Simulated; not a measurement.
Input file for the program:

Input:
```yaml
crystal:
  lattice:
    - [0.0, 1.775, 1.775]
    - [1.775, 0.0, 1.775]
    - [1.775, 1.775, 0.0]
  atoms:
    - { symbol: C, position: [0.75, 0.75, 0.75] }
    - { symbol: C, position: [0.5, 0.5, 0.5] }
kpoints:
  mp_grid: { grid: [11, 11, 11] }
hamiltonian:
  xc: r2scan
  pseudopotentials: { kind: paw }
scf:
  occupations: { method: gaussian, width: 0.05 }
relax:
  f_tol: 0.02
  max_steps: 150
  cell: {}
output: { eigenvalues: true }
```

Output (shortened):

```
Pseudopotential: C, paw, valence charge 4
Functional definition: r2SCAN
Crystal: 2 atoms, lattice volume = 11.185 Å³
Basis set: ecut = 500 eV, 283 PW (Γ), exchange–correlation on 80×80×80 points (64 copies of the dense FFT grid, shifted against one another)
Bands: 8, of which v1, the nominal top of the filled ones, is band 4 counted from 1 (3 counted from 0)
Symmetry: 48 space group operations
Space group: Fd-3m (ITA 227), of the structure as read, at distance tolerance 2.2e-5 Å
k-points: 56 of 1331
SCF iter   1: F=—  HF=-503.053181 eV  |F-HF|=—  |Δ(HF+E_count)|=         —  Δρ=8.87e-3  dr2=2.39e-3  dr2_τ=3.97e-1  ethr=1.77e-3  ⟨swp⟩=5.0  Hψ=3014  notcnv=0
preconditioner: auto → none
SCF iter   2: F=—  HF=-503.110248 eV  |F-HF|=—  |Δ(HF+E_count)|=   5.71e-2  Δρ=5.60e-3  dr2=9.68e-4  dr2_τ=5.91e-5  ethr=2.99e-5  ⟨swp⟩=2.0  Hψ=1344  notcnv=0
SCF iter   3: F=—  HF=-503.110277 eV  |F-HF|=—  |Δ(HF+E_count)|=   2.86e-5  Δρ=1.83e-3  dr2=1.11e-4  dr2_τ=1.62e-5  ethr=1.21e-5  ⟨swp⟩=2.0  Hψ=641  notcnv=0
SCF iter   4: F=—  HF=-503.110308 eV  |F-HF|=—  |Δ(HF+E_count)|=   3.15e-5  Δρ=3.50e-4  dr2=4.05e-6  dr2_τ=2.69e-7  ethr=1.39e-6  ⟨swp⟩=1.6  Hψ=529  notcnv=0
SCF iter   5: F=—  HF=-503.110311 eV  |F-HF|=—  |Δ(HF+E_count)|=   2.63e-6  Δρ=8.11e-5  dr2=2.21e-7  dr2_τ=2.44e-8  ethr=5.06e-8  ⟨swp⟩=1.6  Hψ=541  notcnv=0
SCF iter   6: F=-503.110311 eV  HF=-503.110311 eV  |F-HF|=4.21e-10  |Δ(HF+E_count)|=   1.30e-7  Δρ=3.92e-6  dr2=4.84e-10  dr2_τ=7.70e-11  ethr=1.25e-9  ⟨swp⟩=5.1  Hψ=2243  notcnv=0
SCF 1 converged in 6 iterations: F = -503.110311 eV  dr2 = 4.84e-10
relax step   1: F+E_penalty+E_count = -503.11031085 eV  Δ(F+E_penalty+E_count) = +0.000e0 eV  max|allowed force component| = 8.327e-17 eV/Å  Δτ_max = 0.0000 Å  P = +3.977 GPa  Ω = 11.185 Å³  (6 SCF iters, dr2 threshold 1.00e-7 eV, accepted)
Crystal: 2 atoms, lattice volume = 11.244 Å³
iter 1 solved again at ethr=2.11e-6 eV; its pass at ethr=3.10e-3 eV (dr2=1.69e-4 eV) is discarded
SCF iter   1: F=—  HF=-503.111190 eV  |F-HF|=—  |Δ(HF+E_count)|=         —  Δρ=1.29e-3  dr2=1.62e-4  dr2_τ=1.79e-4  ethr=2.11e-6  ⟨swp⟩=1.0  Hψ=3278  notcnv=0
preconditioner: auto → none
SCF iter   2: F=—  HF=-503.111305 eV  |F-HF|=—  |Δ(HF+E_count)|=   1.15e-4  Δρ=5.48e-4  dr2=2.98e-5  dr2_τ=1.03e-6  ethr=2.03e-6  ⟨swp⟩=2.0  Hψ=637  notcnv=0
SCF iter   3: F=-503.111301 eV  HF=-503.111301 eV  |F-HF|=1.30e-8  |Δ(HF+E_count)|=   3.92e-6  Δρ=4.10e-5  dr2=9.26e-8  dr2_τ=1.18e-8  ethr=2.50e-9  ⟨swp⟩=4.1  Hψ=2697  notcnv=0
SCF 2 converged in 3 iterations: F = -503.111301 eV  dr2 = 9.26e-8
relax step   2: F+E_penalty+E_count = -503.11130094 eV  Δ(F+E_penalty+E_count) = -9.901e-4 eV  max|allowed force component| = 1.295e-16 eV/Å  Δτ_max = 0.0000 Å  P = +1.543 GPa  Ω = 11.244 Å³  energy of the carried Pulay correction = -2.923e-5 eV  (3 SCF …
Crystal: 2 atoms, lattice volume = 11.282 Å³
iter 1 solved again at ethr=7.98e-7 eV; its pass at ethr=3.10e-3 eV (dr2=6.39e-5 eV) is discarded
SCF iter   1: F=—  HF=-503.111421 eV  |F-HF|=—  |Δ(HF+E_count)|=         —  Δρ=7.84e-4  dr2=6.12e-5  dr2_τ=7.16e-5  ethr=7.98e-7  ⟨swp⟩=1.0  Hψ=3276  notcnv=0
preconditioner: auto → none
SCF iter   2: F=—  HF=-503.111469 eV  |F-HF|=—  |Δ(HF+E_count)|=   4.76e-5  Δρ=3.37e-4  dr2=1.14e-5  dr2_τ=3.93e-7  ethr=7.65e-7  ⟨swp⟩=2.0  Hψ=637  notcnv=0
SCF iter   3: F=-503.111468 eV  HF=-503.111468 eV  |F-HF|=5.31e-9  |Δ(HF+E_count)|=   1.24e-6  Δρ=2.67e-5  dr2=3.95e-8  dr2_τ=4.85e-9  ethr=2.50e-9  ⟨swp⟩=4.0  Hψ=2526  notcnv=0
SCF 3 converged in 3 iterations: F = -503.111468 eV  dr2 = 3.95e-8
relax step   3: F+E_penalty+E_count = -503.11146785 eV  Δ(F+E_penalty+E_count) = -1.669e-4 eV  max|allowed force component| = 8.327e-17 eV/Å  Δτ_max = 0.0000 Å  P = +0.023 GPa  Ω = 11.282 Å³  energy of the carried Pulay correction = -4.784e-5 eV  (3 SCF …
Crystal: 2 atoms, lattice volume = 11.282 Å³
iter 1 solved again at ethr=1.53e-8 eV; its pass at ethr=3.10e-3 eV (dr2=1.22e-6 eV) is discarded
SCF iter   1: F=—  HF=-503.111506 eV  |F-HF|=—  |Δ(HF+E_count)|=         —  Δρ=3.10e-5  dr2=3.97e-8  dr2_τ=1.14e-8  ethr=1.53e-8  ⟨swp⟩=3.1  Hψ=4408  notcnv=0
preconditioner: auto → none
SCF iter   2: F=—  HF=-503.111506 eV  |F-HF|=—  |Δ(HF+E_count)|=   2.62e-8  Δρ=1.42e-5  dr2=6.64e-9  dr2_τ=1.09e-9  ethr=4.96e-10  ⟨swp⟩=1.8  Hψ=581  notcnv=0
SCF iter   3: F=—  HF=-503.111506 eV  |F-HF|=—  |Δ(HF+E_count)|=   1.02e-8  Δρ=1.47e-6  dr2=3.91e-11  dr2_τ=2.11e-11  ethr=8.29e-11  ⟨swp⟩=2.2  Hψ=684  notcnv=0
SCF iter   4: F=-503.111506 eV  HF=-503.111506 eV  |F-HF|=1.71e-13  |Δ(HF+E_count)|=  1.85e-10  Δρ=9.22e-8  dr2=7.97e-13  dr2_τ=2.45e-14  ethr=1.00e-12  ⟨swp⟩=5.2  Hψ=1583  notcnv=0
SCF 4 converged in 4 iterations: F = -503.111506 eV  dr2 = 7.97e-13
relax step   4: F+E_penalty+E_count = -503.11150566 eV  Δ(F+E_penalty+E_count) = -3.781e-5 eV  max|allowed force component| = 1.480e-16 eV/Å  Δτ_max = 0.0000 Å  P = +0.022 GPa  Ω = 11.282 Å³  stress off target by 2.16e-2 GPa  SCF on the basis re-selected at …
basis re-selected at this cell: Δ(F+E_penalty+E_count) = -3.781e-5 eV, ΔP = -0.001 GPa vs the last step
the relaxation is at rest under the 48 symmetry operations that the run kept from its start: a minimum is not shown …
SCF converged after 4 iterations
Stability not checked: this state was not tested for a lower state beside it, because too few of the mixer's solves of this state at the end of the SCF gave a …
Free energy (F): -503.111506 eV
Harris-Foulkes:  -503.111506 eV  (|F-HF|=1.71e-13)
Internal energy: -503.111506 eV  (E = F + TS)
E sigma→0 (E₀):  -503.111506 eV
Fermi energy:    15.568110 eV
--- Per-component energies (eV) ---
  E_band       = 30.782044
  E_kinetic    = 184.521922
  E_local      = -120.749619  (includes V_loc(G=0)·N_el)
  E_nonlocal   = 52.587465
  E_hartree    = 26.605222
  E_xc         = -95.962163
  E_vxc        = -132.609603  (∫ρ·V_xc dr)
  E_paw        = -201.468193  (= ΣΔE_a)
  E_vpaw       = -13.175742  (= ΣTr[D̂ρ^β])
  E_aug_tail   = 0.000008  (compensation charges beyond the density's cutoff)
  E_vtau       = 6.997158  (kinetic-family band-sum trace: ∫τ·v_τ [+ j·A + Jᵃ·Aᵃ] dr)
  E_ewald      = -348.596601
  E_core_change = -0.049547  (= ΣΔE_core)
  E_smearing   =  0.000000  (= −TS)
  E_closure    = 0.000000  (closes the sum)
  Σ components = -503.111506   (vs F -503.111506, Δ=0.00e0)
  [band-id]    e_kinetic+e_local+e_nonlocal+2·e_hartree+e_vxc+e_vpaw+e_augmentation_tail+e_vtau = 30.782035   (vs E_band 30.782044, Δ=-8.52e-6)
--- Forces (eV/Å), atoms counted from 1 ---
  atom   1  C      0.00000000     0.00000000     0.00000000
  atom   2  C      0.00000000     0.00000000     0.00000000
  max |Σ_I F_I| component: 7.40e-17 eV/Å
--- Stress (GPa, compression-positive) ---
        0.021616       0.000000       0.000000
        0.000000       0.021616       0.000000
        0.000000       0.000000       0.021616
  P = ⅓ Tr σ = 0.0216 GPa (0.216 kbar)
--- Band table (eV; the first three rows and the last of 56) ---
  k-point 0: bands = ["-9.3609", "13.3876", "13.3876", "13.3876", "19.2832", "19.2832", "19.2832", "27.2916"]
  k-point 1: bands = ["-9.1212", "11.8587", "12.9844", "12.9844", "19.8130", "19.8130", "20.1585", "27.5331"]
  k-point 2: bands = ["-8.4058", "8.8360", "12.1495", "12.1495", "20.9036", "20.9036", "21.3537", "28.2183"]
  k-point 55: bands = ["-0.1703", "1.0957", "4.0339", "5.6703", "23.0781", "25.4059", "26.7125", "27.1283"]
--- Relaxed structure (3 steps of the walk, 3 accepted, 1 SCFs on fresh bases) ---
  F+E_penalty+E_count = -503.11150566 eV   max|allowed force component| = 1.480e-16 eV/Å   (the final SCF, on the basis selected at the relaxed cell)
  cell:  # Å, volume = 11.2818 Å³
    - [0.0, 1.7801202152943978, 1.7801202152943978]
    - [1.7801202152943978, 0.0, 1.7801202152943978]
    - [1.7801202152943978, 1.7801202152943978, 0.0]
  atoms:
    - { symbol: C, position: [0.7499999999999999, 0.7499999999999999, 0.7499999999999999] }
    - { symbol: C, position: [0.5, 0.5, 0.5] }
```

Cost: roughly 4 core-seconds on shared cores.

The cell was relaxed with r²SCAN under the symmetry of its start.

Potentials: the later of the program's two PAW sets.

The program is a plane-wave DFT code.
